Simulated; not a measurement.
SnPtTe placed in the structure of YOF (space group No. 166): a relaxation of cell and atoms in a PAW code (PBEsol). The starting cell was estimated from covalent radii.

```yaml
crystal:
  lattice:
    - [2.3021176, 1.32912821, 7.63788779]
    - [-2.3021176, 1.32912821, 7.63788779]
    - [0.0, -2.65825643, 7.63788779]
  atoms:
    - { symbol: Sn, position: [0.74157135, 0.74157135, 0.74157135] }
    - { symbol: Sn, position: [0.25842865, 0.25842865, 0.25842865] }
    - { symbol: Te, position: [0.62116735, 0.62116735, 0.62116735] }
    - { symbol: Te, position: [0.37883265, 0.37883265, 0.37883265] }
    - { symbol: Pt, position: [0.13052214, 0.13052214, 0.13052214] }
    - { symbol: Pt, position: [0.86947786, 0.86947786, 0.86947786] }
kpoints:
  mp_grid: { grid: [6, 6, 6] }
hamiltonian:
  xc: pbesol
scf:
  occupations: { method: fermi_dirac, width: 0.03 }
relax:
  f_tol: 0.01
  cell: {}
  max_steps: 120
```

The trajectory has 18 recorded frames, each with positions in Å and forces in eV/Å. The last, and any step after a large change of cell, is solved on a basis re-selected at its cell; pressure is positive in compression.

Step 1: energy 0.0 meV/atom from step 1, largest force component 4.544 eV/Å, pressure +8.42 GPa
```xyz
6
Lattice="2.3021 1.3291 7.6379 -2.3021 1.3291 7.6379 0.0000 -2.6583 7.6379" Properties=species:S:1:pos:R:3:forces:R:3 pbc="T T T"
Sn    0.0000    0.0000   16.9921    0.0000    0.0000    4.5438
Sn    0.0000    0.0000    5.9215    0.0000    0.0000   -4.5438
Te    0.0000    0.0000   14.2332    0.0000    0.0000   -1.3457
Te    0.0000    0.0000    8.6804    0.0000    0.0000    1.3457
Pt    0.0000    0.0000    2.9907    0.0000    0.0000    0.4342
Pt    0.0000    0.0000   19.9229    0.0000    0.0000   -0.4342
```

Step 2: energy -280.2 meV/atom from step 1, largest force component 2.732 eV/Å, pressure +2.82 GPa
```xyz
6
Lattice="2.3371 1.3493 7.6851 -2.3371 1.3493 7.6851 0.0000 -2.6987 7.6851" Properties=species:S:1:pos:R:3:forces:R:3 pbc="T T T"
Sn    0.0000    0.0000   17.2927    0.0000    0.0000    2.7318
Sn    0.0000    0.0000    5.7626    0.0000    0.0000   -2.7318
Te    0.0000    0.0000   14.2634    0.0000    0.0000   -0.1918
Te    0.0000    0.0000    8.7919    0.0000    0.0000    0.1918
Pt    0.0000    0.0000    3.0265    0.0000    0.0000    0.0413
Pt    0.0000    0.0000   20.0288    0.0000    0.0000   -0.0413
```

Step 3: energy -422.4 meV/atom from step 1, largest force component 1.204 eV/Å, pressure +2.78 GPa
```xyz
6
Lattice="2.3442 1.3534 7.6660 -2.3442 1.3534 7.6660 0.0000 -2.7068 7.6660" Properties=species:S:1:pos:R:3:forces:R:3 pbc="T T T"
Sn    0.0000    0.0000   17.4505    0.0000    0.0000    1.2036
Sn    0.0000    0.0000    5.5476    0.0000    0.0000   -1.2036
Te    0.0000    0.0000   14.2537    0.0000    0.0000    0.0904
Te    0.0000    0.0000    8.7444    0.0000    0.0000   -0.0904
Pt    0.0000    0.0000    2.9949    0.0000    0.0000   -1.0585
Pt    0.0000    0.0000   20.0032    0.0000    0.0000    1.0585
```

Step 4: energy -548.6 meV/atom from step 1, largest force component 1.103 eV/Å, pressure +0.99 GPa
```xyz
6
Lattice="2.3183 1.3384 7.9858 -2.3183 1.3384 7.9858 0.0000 -2.6769 7.9858" Properties=species:S:1:pos:R:3:forces:R:3 pbc="T T T"
Sn    0.0000    0.0000   18.3875    0.0000    0.0000    0.5708
Sn    0.0000    0.0000    5.5699    0.0000    0.0000   -0.5708
Te    0.0000    0.0000   14.9236    0.0000    0.0000    0.0853
Te    0.0000    0.0000    9.0338    0.0000    0.0000   -0.0853
Pt    0.0000    0.0000    3.0153    0.0000    0.0000   -1.1030
Pt    0.0000    0.0000   20.9421    0.0000    0.0000    1.1030
```

Step 5: energy -661.6 meV/atom from step 1, largest force component 1.012 eV/Å, pressure +0.32 GPa
```xyz
6
Lattice="2.3002 1.3280 8.1148 -2.3002 1.3280 8.1148 0.0000 -2.6560 8.1148" Properties=species:S:1:pos:R:3:forces:R:3 pbc="T T T"
Sn    0.0000    0.0000   18.8620    0.0000    0.0000    0.7885
Sn    0.0000    0.0000    5.4824    0.0000    0.0000   -0.7885
Te    0.0000    0.0000   15.2136    0.0000    0.0000   -0.0349
Te    0.0000    0.0000    9.1307    0.0000    0.0000    0.0349
Pt    0.0000    0.0000    2.8570    0.0000    0.0000   -1.0117
Pt    0.0000    0.0000   21.4874    0.0000    0.0000    1.0117
```

Step 6: energy -783.7 meV/atom from step 1, largest force component 1.259 eV/Å, pressure -0.84 GPa
```xyz
6
Lattice="2.2976 1.3265 8.0858 -2.2976 1.3265 8.0858 0.0000 -2.6531 8.0858" Properties=species:S:1:pos:R:3:forces:R:3 pbc="T T T"
Sn    0.0000    0.0000   18.9471    0.0000    0.0000    0.9276
Sn    0.0000    0.0000    5.3103    0.0000    0.0000   -0.9276
Te    0.0000    0.0000   15.1772    0.0000    0.0000   -0.3646
Te    0.0000    0.0000    9.0802    0.0000    0.0000    0.3646
Pt    0.0000    0.0000    2.6451    0.0000    0.0000   -1.2592
Pt    0.0000    0.0000   21.6123    0.0000    0.0000    1.2592
```

Q: How does the relaxation go on, and where does it end?

A:
Step 7: energy -910.5 meV/atom from step 1, largest force component 0.972 eV/Å, pressure -2.46 GPa
```xyz
6
Lattice="2.2880 1.3210 8.0361 -2.2880 1.3210 8.0361 0.0000 -2.6419 8.0361" Properties=species:S:1:pos:R:3:forces:R:3 pbc="T T T"
Sn    0.0000    0.0000   18.9766    0.0000    0.0000    0.7932
Sn    0.0000    0.0000    5.1319    0.0000    0.0000   -0.7932
Te    0.0000    0.0000   15.0826    0.0000    0.0000   -0.5012
Te    0.0000    0.0000    9.0259    0.0000    0.0000    0.5012
Pt    0.0000    0.0000    2.4288    0.0000    0.0000   -0.9720
Pt    0.0000    0.0000   21.6797    0.0000    0.0000    0.9720
```

Step 8: energy -992.9 meV/atom from step 1, largest force component 0.225 eV/Å, pressure -1.18 GPa
```xyz
6
Lattice="2.2436 1.2953 8.0187 -2.2436 1.2953 8.0187 0.0000 -2.5907 8.0187" Properties=species:S:1:pos:R:3:forces:R:3 pbc="T T T"
Sn    0.0000    0.0000   19.0839    0.0000    0.0000    0.1645
Sn    0.0000    0.0000    4.9723    0.0000    0.0000   -0.1645
Te    0.0000    0.0000   15.0032    0.0000    0.0000    0.0818
Te    0.0000    0.0000    9.0529    0.0000    0.0000   -0.0818
Pt    0.0000    0.0000    2.2187    0.0000    0.0000    0.2249
Pt    0.0000    0.0000   21.8374    0.0000    0.0000   -0.2249
```

Step 9 (rejected): energy -962.9 meV/atom from step 1, largest force component 1.476 eV/Å, pressure -1.89 GPa
```xyz
6
Lattice="2.1866 1.2624 8.3825 -2.1866 1.2624 8.3825 0.0000 -2.5248 8.3825" Properties=species:S:1:pos:R:3:forces:R:3 pbc="T T T"
Sn    0.0000    0.0000   20.1077    0.0000    0.0000   -0.9645
Sn    0.0000    0.0000    5.0399    0.0000    0.0000    0.9645
Te    0.0000    0.0000   15.8792    0.0000    0.0000   -1.4762
Te    0.0000    0.0000    9.2683    0.0000    0.0000    1.4762
Pt    0.0000    0.0000    2.2636    0.0000    0.0000    0.2959
Pt    0.0000    0.0000   22.8840    0.0000    0.0000   -0.2959
```

Step 10: energy -1015.6 meV/atom from step 1, largest force component 0.071 eV/Å, pressure +0.37 GPa
```xyz
6
Lattice="2.2021 1.2714 8.2004 -2.2021 1.2714 8.2004 0.0000 -2.5427 8.2004" Properties=species:S:1:pos:R:3:forces:R:3 pbc="T T T"
Sn    0.0000    0.0000   19.5708    0.0000    0.0000   -0.0710
Sn    0.0000    0.0000    5.0303    0.0000    0.0000    0.0710
Te    0.0000    0.0000   15.3666    0.0000    0.0000   -0.0554
Te    0.0000    0.0000    9.2346    0.0000    0.0000    0.0554
Pt    0.0000    0.0000    2.2788    0.0000    0.0000    0.0523
Pt    0.0000    0.0000   22.3224    0.0000    0.0000   -0.0523
```

Step 11: energy -1026.9 meV/atom from step 1, largest force component 0.155 eV/Å, pressure +0.60 GPa
```xyz
6
Lattice="2.1783 1.2576 8.3852 -2.1783 1.2576 8.3852 0.0000 -2.5152 8.3852" Properties=species:S:1:pos:R:3:forces:R:3 pbc="T T T"
Sn    0.0000    0.0000   20.0301    0.0000    0.0000   -0.0367
Sn    0.0000    0.0000    5.1254    0.0000    0.0000    0.0367
Te    0.0000    0.0000   15.7225    0.0000    0.0000   -0.1550
Te    0.0000    0.0000    9.4331    0.0000    0.0000    0.1550
Pt    0.0000    0.0000    2.3388    0.0000    0.0000   -0.0145
Pt    0.0000    0.0000   22.8167    0.0000    0.0000    0.0145
```

Step 12: energy -1034.2 meV/atom from step 1, largest force component 0.038 eV/Å, pressure -0.30 GPa
```xyz
6
Lattice="2.1603 1.2472 8.6716 -2.1603 1.2472 8.6716 0.0000 -2.4945 8.6716" Properties=species:S:1:pos:R:3:forces:R:3 pbc="T T T"
Sn    0.0000    0.0000   20.7407    0.0000    0.0000   -0.0376
Sn    0.0000    0.0000    5.2741    0.0000    0.0000    0.0376
Te    0.0000    0.0000   16.2223    0.0000    0.0000   -0.0288
Te    0.0000    0.0000    9.7925    0.0000    0.0000    0.0288
Pt    0.0000    0.0000    2.4389    0.0000    0.0000    0.0015
Pt    0.0000    0.0000   23.5759    0.0000    0.0000   -0.0015
```

Step 13: energy -1034.4 meV/atom from step 1, largest force component 0.006 eV/Å, pressure +0.04 GPa
```xyz
6
Lattice="2.1549 1.2441 8.6945 -2.1549 1.2441 8.6945 0.0000 -2.4883 8.6945" Properties=species:S:1:pos:R:3:forces:R:3 pbc="T T T"
Sn    0.0000    0.0000   20.7957    0.0000    0.0000   -0.0021
Sn    0.0000    0.0000    5.2879    0.0000    0.0000    0.0021
Te    0.0000    0.0000   16.2624    0.0000    0.0000    0.0061
Te    0.0000    0.0000    9.8212    0.0000    0.0000   -0.0061
Pt    0.0000    0.0000    2.4450    0.0000    0.0000   -0.0001
Pt    0.0000    0.0000   23.6386    0.0000    0.0000    0.0001
```

Step 14: energy -1034.4 meV/atom from step 1, largest force component 0.000 eV/Å, pressure 0.00 GPa
```xyz
6
Lattice="2.1549 1.2441 8.6974 -2.1549 1.2441 8.6974 0.0000 -2.4882 8.6974" Properties=species:S:1:pos:R:3:forces:R:3 pbc="T T T"
Sn    0.0000    0.0000   20.8022    0.0000    0.0000    0.0004
Sn    0.0000    0.0000    5.2898    0.0000    0.0000   -0.0004
Te    0.0000    0.0000   16.2684    0.0000    0.0000    0.0002
Te    0.0000    0.0000    9.8237    0.0000    0.0000   -0.0002
Pt    0.0000    0.0000    2.4457    0.0000    0.0000    0.0003
Pt    0.0000    0.0000   23.6464    0.0000    0.0000   -0.0003
```

Step 15: energy -1035.7 meV/atom from step 1, largest force component 0.002 eV/Å, pressure +0.12 GPa
```xyz
6
Lattice="2.1549 1.2441 8.6974 -2.1549 1.2441 8.6974 0.0000 -2.4882 8.6974" Properties=species:S:1:pos:R:3:forces:R:3 pbc="T T T"
Sn    0.0000    0.0000   20.8022    0.0000    0.0000   -0.0022
Sn    0.0000    0.0000    5.2898    0.0000    0.0000    0.0022
Te    0.0000    0.0000   16.2684    0.0000    0.0000   -0.0007
Te    0.0000    0.0000    9.8237    0.0000    0.0000    0.0007
Pt    0.0000    0.0000    2.4457    0.0000    0.0000   -0.0012
Pt    0.0000    0.0000   23.6464    0.0000    0.0000    0.0012
```

Step 16: energy -1035.8 meV/atom from step 1, largest force component 0.003 eV/Å, pressure 0.00 GPa
```xyz
6
Lattice="2.1523 1.2426 8.7376 -2.1523 1.2426 8.7376 0.0000 -2.4852 8.7376" Properties=species:S:1:pos:R:3:forces:R:3 pbc="T T T"
Sn    0.0000    0.0000   20.9011    0.0000    0.0000    0.0028
Sn    0.0000    0.0000    5.3117    0.0000    0.0000   -0.0028
Te    0.0000    0.0000   16.3408    0.0000    0.0000    0.0001
Te    0.0000    0.0000    9.8719    0.0000    0.0000   -0.0001
Pt    0.0000    0.0000    2.4587    0.0000    0.0000   -0.0017
Pt    0.0000    0.0000   23.7541    0.0000    0.0000    0.0017
```

Step 17: energy -1035.8 meV/atom from step 1, largest force component 0.001 eV/Å, pressure +0.01 GPa
```xyz
6
Lattice="2.1510 1.2419 8.7494 -2.1510 1.2419 8.7494 0.0000 -2.4838 8.7494" Properties=species:S:1:pos:R:3:forces:R:3 pbc="T T T"
Sn    0.0000    0.0000   20.9308    0.0000    0.0000   -0.0007
Sn    0.0000    0.0000    5.3174    0.0000    0.0000    0.0007
Te    0.0000    0.0000   16.3626    0.0000    0.0000    0.0010
Te    0.0000    0.0000    9.8856    0.0000    0.0000   -0.0010
Pt    0.0000    0.0000    2.4618    0.0000    0.0000    0.0007
Pt    0.0000    0.0000   23.7864    0.0000    0.0000   -0.0007
```

Step 18: energy -1035.9 meV/atom from step 1, largest force component 0.001 eV/Å, pressure +0.01 GPa
```xyz
6
Lattice="2.1510 1.2419 8.7494 -2.1510 1.2419 8.7494 0.0000 -2.4838 8.7494" Properties=species:S:1:pos:R:3:forces:R:3 pbc="T T T"
Sn    0.0000    0.0000   20.9308    0.0000    0.0000   -0.0006
Sn    0.0000    0.0000    5.3174    0.0000    0.0000    0.0006
Te    0.0000    0.0000   16.3626    0.0000    0.0000    0.0010
Te    0.0000    0.0000    9.8856    0.0000    0.0000   -0.0010
Pt    0.0000    0.0000    2.4618    0.0000    0.0000    0.0008
Pt    0.0000    0.0000   23.7864    0.0000    0.0000   -0.0008
```

The walk took 16 steps and changed the volume by 0.0 %. The last SCF, on a fresh basis, lies 1036 meV an atom below the first. Final cell: it is trigonal, R-3m (No. 166); conventional cell a = 4.302 Å, c = 26.248 Å, 23.37 Å³ an atom. 

Run as `dft run input.yaml --threads 2 --pin off --max-ram 2211MiB --backend cpu --events-out ev --progress --plain --runs-dir out`. It took 2 min on 2 threads of Arm Neoverse V2, on a shared host, load about 0.9 per core; peak host memory 0.57 GiB.

Simulation only: spin-unpolarised, and no claim that this is the phase found in nature.

Overlapping bands make a metal at that level, for which these meshes are coarse; small forces, stresses and energy differences are uncertain. A small overlap in a semilocal functional can be an artefact that a hybrid or GW lifts.
